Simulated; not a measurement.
Relaxed-ion elastic tensor of C in space group Fd-3m (No. 227; C on 32e) in GPa (Voigt order), DFT-PBEsol with PAW potentials; density 1.52 g/cm³, 13.13 Å³ per atom.

```
     1    2    3     4     5     6
-  ---  ---  ---  ----  ----  ----
1  198  146  146   0.0   0.0   0.0
2  146  198  146   0.0   0.0   0.0
3  146  146  198   0.0   0.0   0.0
4  0.0  0.0  0.0  69.5   0.0   0.0
5  0.0  0.0  0.0   0.0  69.5   0.0
6  0.0  0.0  0.0   0.0   0.0  69.5
```

### Question
Is the crystal mechanically stable?

### Answer
Yes: the smallest eigenvalue of C is 52.0 GPa.

### Question
Work out the Voigt, Reuss and Hill averages.

### Answer
K_V = 164, K_R = 164, K_H = 164; G_V = 52.1, G_R = 41.6, G_H = 46.9 GPa.

### Question
Give Young's modulus, Poisson's ratio, Pugh's ratio and the universal anisotropy index.

### Answer
E = 9KG/(3K + G) = 128 GPa; ν = 0.37; K/G = 3.49 (ductile by the Pugh limit of 1.75); A_U = 5G_V/G_R + K_V/K_R − 6 = 1.26.

### Question
Estimate the sound speeds and the Debye temperature.

### Answer
v_l = √((K + 4G/3)/ρ) = 12200 m/s, v_t = √(G/ρ) = 5550 m/s, mean 6260 m/s; Θ = (h/k)(3n/4πV)^(1/3) v_m = 790 K.

### Question
Give the Zener ratio and Young's modulus along [100], [110] and [111].

### Answer
A = 2C44/(C11 − C12) = 2.67; 1/E = S11 − 2(S11 − S12 − S44/2)Γ with Γ = 0, 1/4, 1/3 gives 74.1, 134, 183 GPa.

### Question
Solve the Christoffel equation for the three sound speeds along [100], [110], [111].

### Answer
Eigenvalues of C_ijkl n_j n_l equal ρv². In km/s, slowest first: [100] 6.76, 6.76, 11.43; [110] 4.14, 6.76, 12.62; [111] 5.16, 5.16, 12.99.

The start of the workflow was typed in or built on a structure type. Its sites differ from those of the usual phase in this space group: another stacking or structure type. The PBEsol relaxation kept the symmetry of its start; its stability against distortions is not shown here.

Potentials: the earlier of the program's two PAW sets. The files were generated under PBE; for other functionals the program regenerates the frozen cores, and for LDA and PBEsol the local potential too.
